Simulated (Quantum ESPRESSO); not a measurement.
Field gradients of KCaCl3 from a PBE PAW density (pw.x of a modified build of Quantum ESPRESSO, JTH datasets) with the all-electron reconstruction of Petrilli and co-workers, 25 Ha, k-mesh 4×4×4 through Γ:

```
CaKCl3
1.0
    5.39352     0.00000     0.00000
    0.00000     5.39352     0.00000
    0.00000     0.00000     5.39352
K Ca Cl
1 1 3
Direct
  0.00000   0.00000   0.00000
  0.50000   0.50000   0.50000
  0.00000   0.50000   0.50000
  0.50000   0.00000   0.50000
  0.50000   0.50000   0.00000
```
The cell comes from the Materials Project (a computed structure). It is KCaCl3 in Pm-3m; whether this form has been observed was not checked. Stability against distortions was not tested.

Vzz is the sum of three terms, each taken along its main axis: the smooth valence density, the ions (nucleus and frozen core) with the augmentation charges of all other spheres, and the all-electron minus smooth density in the atom's own sphere. The split hangs on the datasets.  Cores are frozen. Against all-electron runs on small test molecules, this scheme's |Vzz| missed by −3 to −9 % on Cl.

| site | smooth valence density | ions and other spheres | own sphere | Vzz (a.u.) |
|---|---|---|---|---|
| Cl (atoms 3, 4, 5) | -0.247 | 0.261 | ___ | ___ |

Fill in the missing entries.


- Cl (atoms 3, 4, 5), own sphere: 0.324
- Cl (atoms 3, 4, 5), Vzz (a.u.): 0.338
